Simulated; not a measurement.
SnO2 (rutile, space group No. 136) under volume change, the unnamed program at the PBE level (PAW), shape and atoms relaxed at each volume.

```json
[
 {"V (Å³/atom)": "11.445", "E − E(relaxed) (meV/atom)": "65.2", "P (GPa)": "20.32", "gap on the k-mesh (eV)": "1.68"},
 {"V (Å³/atom)": "11.823", "E − E(relaxed) (meV/atom)": "27.1", "P (GPa)": "12.26", "gap on the k-mesh (eV)": "1.31"},
 {"V (Å³/atom)": "12.200", "E − E(relaxed) (meV/atom)": "6.4", "P (GPa)": "5.56", "gap on the k-mesh (eV)": "0.98"},
 {"V (Å³/atom)": "12.577", "E − E(relaxed) (meV/atom)": "0.0", "P (GPa)": "0.00", "gap on the k-mesh (eV)": "0.68"},
 {"V (Å³/atom)": "12.955", "E − E(relaxed) (meV/atom)": "5.5", "P (GPa)": "-4.54", "gap on the k-mesh (eV)": "0.42"},
 {"V (Å³/atom)": "13.332", "E − E(relaxed) (meV/atom)": "20.7", "P (GPa)": "-8.18", "gap on the k-mesh (eV)": "0.21"},
 {"V (Å³/atom)": "13.709", "E − E(relaxed) (meV/atom)": "43.4", "P (GPa)": "-11.01", "gap on the k-mesh (eV)": "0.04"}
]
```

Question: What does a third-order Birch–Murnaghan fit give for V₀, B₀ and B′?

Answer: V₀ = 12.58 Å³/atom, B₀ = 165 GPa, B′ = 5.7.

Space group P4_2/mnm (rutile). The cell was relaxed with PBE under the symmetry of its start; phonons on a q-mesh show no instability. Scalar-relativistic: spin–orbit coupling is off unless named, which matters more the heavier the elements.

Potentials: the later of the program's two PAW sets.
